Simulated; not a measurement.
## Decision note: Interface stability: competition for oxygen

At an interface, oxygen moves towards the element that binds it most strongly. Formation energy per oxygen atom ranks the binary oxides, and the reference for it cancels in every difference. The yardstick is α-quartz SiO2. Reaction per O atom: the row's oxide plus the reference's other element gives the reference oxide plus the row's element.

Where the numbers come from: ΔH_f: r²SCAN, 0 K, against the elements in the same set-up, no fitted corrections; the partner's electronegativity: pymatgen's element table.

Runs started from generated or typed cells of the structure named: α-Ga2O3; TiO2. Not checked to be the ambient phase: Li2O2 (P6₃/mmc, hP8). No claim is made that these are known or stable phases: ZrO2 (Pnma, oP12). Over 15 meV/atom above the lowest phase of their formula at hand: ZrO2 (Pnma, oP12) (29 meV/atom, r²SCAN), α-Ga2O3 (18 meV/atom, r²SCAN). Spin–orbit coupling is left out unless named. No other phase of the formula is at hand at the same level beside Li2O2 (P6₃/mmc, hP8). ΔH_f counts from the lowest computed solid of each element, oxygen or nitrogen as a molecular crystal: Ga (Cmce), Li (Fm-3m), O (C2/m, antiferromagnetic), Si (Fd-3m), Ti (P6/mmm), Zr (P6_3/mmc).

The figures follow from the printed values by these rules: energy per O = ΔH_f × atoms per O; reaction energy = reference − row (positive: the row is not reduced).

Li2O (anti-fluorite) has ΔH_f −1.966 eV/atom, atoms per O 3.000, the partner's electronegativity 0.98. That gives energy per O: −1.966 × 3.000 = −5.898 eV; reaction energy: (−4.491) − (−5.898) = 1.41 eV.

Li2O2 (P6₃/mmc, hP8) has ΔH_f −1.506 eV/atom, atoms per O 2.000, the partner's electronegativity 0.98. That gives energy per O: −1.506 × 2.000 = −3.012 eV; reaction energy: (−4.491) − (−3.012) = −1.48 eV.

α-quartz SiO2, the reference, has ΔH_f −2.994 eV/atom, atoms per O 1.500, the partner's electronegativity 1.90. That gives energy per O: −2.994 × 1.500 = −4.491 eV; reaction energy: (−4.491) − (−4.491) = 0.00 eV.

ZrO2 (Pnma, oP12) has ΔH_f −3.690 eV/atom, atoms per O 1.500, the partner's electronegativity 1.33. By the same steps, energy per O −5.535 eV, reaction energy 1.04 eV.

α-Ga2O3 has ΔH_f −2.045 eV/atom, atoms per O 1.667, the partner's electronegativity 1.81. By the same steps, energy per O −3.409 eV, reaction energy −1.08 eV.

TiO2 (Pbca) has ΔH_f −3.294 eV/atom, atoms per O 1.500, the partner's electronegativity 1.54. By the same steps, energy per O −4.941 eV, reaction energy 0.45 eV.

Ranking by reaction energy, most stable first: Li2O (1.41 ± 0.12), ZrO2 (Pnma, oP12) (1.04 ± 0.065), TiO2 (0.45 ± 0.065), α-quartz SiO2 (0.00 ± 0.065), α-Ga2O3 (−1.08 ± 0.071), Li2O2 (P6₃/mmc, hP8) (−1.48 ± 0.084). The ± follows from allowances picked for this note (ΔH_f 0.04 eV/atom, 0.025 eV on the figure itself), carried to first order and added in quadrature, each row's own inputs moving alone; ≈ joins neighbours closer than their two ± added in quadrature. 3 of the 5 others clearly beat the reference on this figure.

Not reduced by the reference's element: ZrO2 (Pnma, oP12), Li2O, TiO2 (the elements of such rows can in turn scavenge oxygen from α-quartz SiO2). Reduced: Li2O2 (P6₃/mmc, hP8), α-Ga2O3.

Decision: Li2O comes first by reaction energy. This holds for the figure and assumptions above, and the caveats below decide whether it survives in a device.

Lower oxides of the row's element, ternary and intermetallic products and entropy are ignored and can undo a positive result. Uncorrected formation energies carry the functional's error for the molecule, which cancels in the reaction energy. Phases over 50 meV/atom above the lowest one at hand were not drawn (by r²SCAN where it compared them, else by the largest value; a layered or molecular lowest phase counts only with a dispersion term); other phases could lie lower still. Values belong to the structures named, which need not be the stable ones; other polymorphs differ. Rows were sampled with a lean to familiar crystals, related or not, whatever their agreement with measurement; tables with many equal figures were not kept. Limits of the draw: ΔH_f under −0.1 eV/atom; for ΔH_f, runs without a dispersion term, no Mn, and elements whose lowest cell is their usual one. As a rule kept out of such tables: 4f compounds, open-shell compounds run without a Hubbard term, cells found unstable in the tests at hand, cells close to a higher symmetry, and runs set to a pressure or over 12 % in volume from the crystal's fullest run.
